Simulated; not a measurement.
## Zincblende alloy of ZnSe and BeSe (60 of 64 Zn sites exchanged), 128 atoms

PAW, plane waves. PBEsol relaxation of volume and atoms (shape held) at the single k point (½, ½, ½); single points on the relaxed atoms at the Γ point alone, onto which points of the small cell's zone fold. Arrangement: unlike neighbours preferred. No spin–orbit coupling unless named.

Relaxed structure:

```
CELL_PARAMETERS angstrom
0.00000 10.32158 10.32158
10.32158 0.00000 10.32158
10.32158 10.32158 0.00000
ATOMIC_POSITIONS crystal
Be 0.00009 0.00231 0.99702
Be 0.50006 0.00009 0.99938
Be 0.99952 0.00028 0.50005
Be 0.25029 0.24950 0.24712
Be 0.50056 0.49979 0.99937
Be 0.50207 0.00022 0.50014
Be 0.75000 0.24978 0.24978
Be 0.99748 0.49921 0.50261
Be 0.25262 0.74993 0.24976
Be 0.25018 0.24992 0.75226
Be 0.50045 0.49757 0.49975
Be 0.74983 0.74992 0.24718
Be 0.74996 0.24943 0.75015
Be 0.24763 0.74961 0.75182
Be 0.75029 0.74977 0.74996
Be 0.00013 0.00198 0.25004
Be 0.25211 0.24713 0.00007
Be 0.50004 0.00224 0.24691
Be 0.75005 0.24961 0.99993
Be 0.00013 0.49740 0.25238
Be 0.25237 0.75029 0.99723
Be 0.99972 0.00012 0.74973
Be 0.49992 0.49962 0.24989
Be 0.74759 0.75193 0.99963
Be 0.50003 0.00003 0.75005
Be 0.75039 0.24941 0.49950
Be 0.00007 0.49977 0.74739
Be 0.24791 0.75007 0.49958
Be 0.50026 0.49730 0.75192
Be 0.75047 0.74996 0.50198
Be 0.00006 0.24741 0.99974
Be 0.25046 0.99978 0.24971
Be 0.50015 0.24988 0.99957
Be 0.74759 0.00192 0.24981
Be 0.00020 0.75230 0.99760
Be 0.99766 0.24958 0.49980
Be 0.25274 0.49930 0.24754
Be 0.49970 0.74991 0.99991
Be 0.25039 0.99746 0.75161
Be 0.50256 0.25019 0.49971
Be 0.74751 0.49977 0.25197
Be 0.75006 0.99977 0.74974
Be 0.00033 0.74997 0.50198
Be 0.25210 0.50014 0.74749
Be 0.74978 0.49988 0.74998
Be 0.25032 0.99952 0.99961
Be 0.75020 0.00004 0.99951
Be 0.00005 0.24743 0.25178
Be 0.25260 0.50006 0.99960
Be 0.24747 0.99967 0.49985
Be 0.50263 0.25000 0.24688
Be 0.74765 0.49974 0.99982
Be 0.75027 0.00005 0.49973
Be 0.99728 0.24992 0.75223
Be 0.25038 0.50220 0.49970
Be 0.49989 0.74984 0.24735
Be 0.50020 0.24946 0.75013
Be 0.75193 0.49734 0.49991
Be 0.99982 0.75180 0.74760
Be 0.50047 0.74943 0.75291
Zn 0.00072 0.50033 0.00047
Zn 0.25051 0.25037 0.50033
Zn 0.50088 0.75053 0.50030
Zn 0.00039 0.75017 0.25053
Se 0.06292 0.06091 0.06252
Se 0.56292 0.06380 0.06084
Se 0.06752 0.56718 0.06729
Se 0.06126 0.06363 0.56267
Se 0.31813 0.31489 0.29975
Se 0.56124 0.56256 0.06260
Se 0.56286 0.06388 0.56267
Se 0.81273 0.31241 0.31226
Se 0.06293 0.56248 0.56093
Se 0.31392 0.81275 0.31246
Se 0.31287 0.31266 0.81376
Se 0.56673 0.55012 0.56649
Se 0.79986 0.81639 0.31647
Se 0.81115 0.31253 0.81381
Se 0.31410 0.81113 0.81210
Se 0.81268 0.81242 0.81253
Se 0.06304 0.06227 0.31388
Se 0.31281 0.31261 0.06085
Se 0.56130 0.06368 0.31249
Se 0.81270 0.31235 0.06252
Se 0.06713 0.54952 0.31815
Se 0.31267 0.81250 0.06246
Se 0.06290 0.06375 0.81082
Se 0.31737 0.31718 0.56705
Se 0.56137 0.56243 0.31356
Se 0.81380 0.81263 0.06092
Se 0.56280 0.06253 0.81236
Se 0.81237 0.31107 0.56271
Se 0.06668 0.56635 0.79997
Se 0.30045 0.81502 0.56649
Se 0.56285 0.56229 0.81238
Se 0.81415 0.81271 0.56258
Se 0.06663 0.29986 0.06638
Se 0.31285 0.06237 0.31231
Se 0.56409 0.31259 0.06082
Se 0.81269 0.06235 0.31245
Se 0.06689 0.81793 0.05009
Se 0.05004 0.31487 0.56791
Se 0.31280 0.56239 0.31243
Se 0.56145 0.81385 0.06094
Se 0.31279 0.06246 0.81230
Se 0.56425 0.31113 0.56282
Se 0.81254 0.56236 0.31248
Se 0.81270 0.06241 0.81243
Se 0.06144 0.81414 0.56246
Se 0.31278 0.56248 0.81236
Se 0.56734 0.81597 0.56878
Se 0.81266 0.56249 0.81238
Se 0.31393 0.06097 0.06250
Se 0.81276 0.06239 0.06242
Se 0.06288 0.31096 0.31235
Se 0.31423 0.56388 0.06116
Se 0.31675 0.04981 0.56625
Se 0.56273 0.31250 0.31232
Se 0.80016 0.56643 0.06643
Se 0.81267 0.06244 0.56248
Se 0.06750 0.81694 0.31696
Se 0.06273 0.31243 0.81238
Se 0.31415 0.56386 0.56124
Se 0.56517 0.81670 0.29984
Se 0.56285 0.31107 0.81360
Se 0.81118 0.56354 0.56263
Se 0.06140 0.81266 0.81217
Se 0.56301 0.81269 0.81390
```

**Question.** What are the mean bond lengths by pair (pairs within 1.2 times the sum of covalent radii, less contacts 15 % beyond the pair's median; cation–cation pairs of compounds aside; long ionic contacts are cut short by that bound)?

**Answer.** Be–Se 2.225 ± 0.011 Å (standard deviation, 240 bonds); Se–Zn 2.389 ± 0.001 Å (standard deviation, 16 bonds).

**Question.** What gap lies between the top filled and the lowest empty level in the single points?

**Answer.** HSE06 with spin–orbit coupling 3.30 eV (19 min on NVIDIA GB200).
